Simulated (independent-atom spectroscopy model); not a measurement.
## CdAg₂GeS₄: electron backscattering and penetration

Material: CdAg₂GeS₄, density 4.826 g/cm³ (from a DFT-relaxed cell). Monte Carlo simulation with 6000 electron tracks, free-atom Dirac elastic cross sections and the Joy-Luo stopping power; no straggling, secondaries or channelling.

Beam tilt 45° from the normal.

| beam (keV) | backscatter coefficient | mean exit energy / beam energy | depth holding 99 % of tracks (nm) | median deposition depth (nm) | radius holding 90 % of exits (nm) |
| --- | --- | --- | --- | --- | --- |
| 2 | 0.43 | 0.71 | 51 | 13 | 29 |
| 3 | 0.43 | 0.73 | 92 | 24 | 50 |
| 7 | 0.43 | 0.74 | 330 | 91 | 190 |

Run: 0.43 s of CPU time on 1 thread of Intel(R) Xeon(R) Processor @ 2.60GHz (shared host), peak memory 0.87 GiB.
